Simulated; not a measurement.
**La2Si3**

Computed with an electronic-structure code (plane waves, PAW, 500 eV cutoff): r²SCAN, scalar-relativistic, no spin polarisation, Γ-centred 10×10×10 mesh, 0.05 eV Gaussian smearing. The datasets are the program's generated set soft_2.

```yaml
crystal:
  lattice:
    - [-2.00950, 2.17299, 7.22182]
    - [2.00950, -2.17299, 7.22182]
    - [2.00950, 2.17299, -7.22182]
  atoms:
    - { symbol: La, position: [0.62521, 0.62521, 0.00000] }
    - { symbol: La, position: [0.87600, 0.37600, 0.50000] }
    - { symbol: Si, position: [0.45883, 0.95883, 0.50000] }
    - { symbol: Si, position: [0.20657, 0.20657, 0.00000] }
    - { symbol: Si, position: [0.29740, 0.79740, 0.50000] }
```

The chain of runs began from a structure of the Materials Project database, expanded in volume; all values here are this work's own. Such entries can be computed or ordered models and not known phases.

The cell above was scaled in volume, and shape and atoms were relaxed at each volume within its symmetry. Energies are counted from the cell above.

The cell is relaxed to zero pressure at this level.

```tsv
V (Å³/atom)	ΔE (meV/atom)	P (GPa)
24.22	9.4	3.1
24.72	2.3	1.5
25.23	0.0	0.0
25.73	2.1	-1.3
26.24	8.3	-2.5
26.99	24.1	-4.1
```

(1) What do the points give for the equilibrium volume, the bulk modulus and its pressure derivative (third-order Birch–Murnaghan)?

Answer:

(1) V0 = 25.23 Å³/atom, B0 = 70 GPa, B0′ = 4.0.

B0·V0 = 69.7 GPa × 25.23 Å³ = 10.98 eV/atom sets the scale: near the minimum ΔE ≈ ½ B0 V0 x², with x = V/V0 − 1, and a pressure of 0.7 GPa squeezes the volume by about 1 %. At the ends of the curve: x = −4.0 % predicts 8.8 meV/atom and the run gives 9.4; x = +7.0 % predicts 26.9 meV/atom and the run gives 24.1. The lopsidedness is anharmonic: atoms resist being pushed together more than being pulled apart.

These numbers lack spin–orbit coupling. The run is a metal.

Wall time of the runs with 5 atoms in the input, where recorded: r2SCAN fixed-volume relaxation (5 runs), 2 to 2.7 min each; r2SCAN single point, 2.5 min. They ran on 4 threads of Intel Xeon Platinum 8259CL (Skylake/Cascade Lake). Launch command: `dft run input.yaml --threads 4 --pin off --max-ram 8192MiB --backend cpu --events-out ev --progress --plain --runs-dir out`. Each time covers all that its run computed. The hosts were shared, so the times are rough. The program was a development build.
